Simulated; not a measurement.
Relaxed ZrS₂ (CdI2 type):

```
CELL_PARAMETERS angstrom
      3.63482     0.00000     0.00000
     -1.81741     3.14785     0.00000
      0.00000     0.00000     5.71966
ATOMIC_POSITIONS crystal
  Zr 0.00000 0.00000 0.00000
  S  0.33333 0.66667 0.25534
  S  0.66667 0.33333 0.74466
```

The numbers are results of PBE-D3(BJ) (plane waves to 420 eV, PAW, scalar-relativistic), not measurements. k mesh 8×8×5 (Γ-centred), Fermi-Dirac smearing 0.05 eV. ZrS2 is run without spin polarisation. ZrS2 was relaxed with its symmetry unable to fall.

One atom of the cell was then moved (with its periodic images), all else fixed, and the forces (eV/Å) came out as:

| atom | Fx | Fy | Fz |
|---|---|---|---|
| Zr1 | -0.145 | 0.711 | 0.996 |
| S2 | 0.668 | 0.722 | 0.059 |
| S3 | -0.523 | -1.433 | -1.055 |

**Question.** Which atom was moved, and by which vector (Å)?

**Answer.** S3, by (0.29, 0.29, 0.00), 0.41 Å in all.

(For displaced atoms, the force is minus the slope of the energy, and its curvature is a force constant, which sets phonon frequencies.)
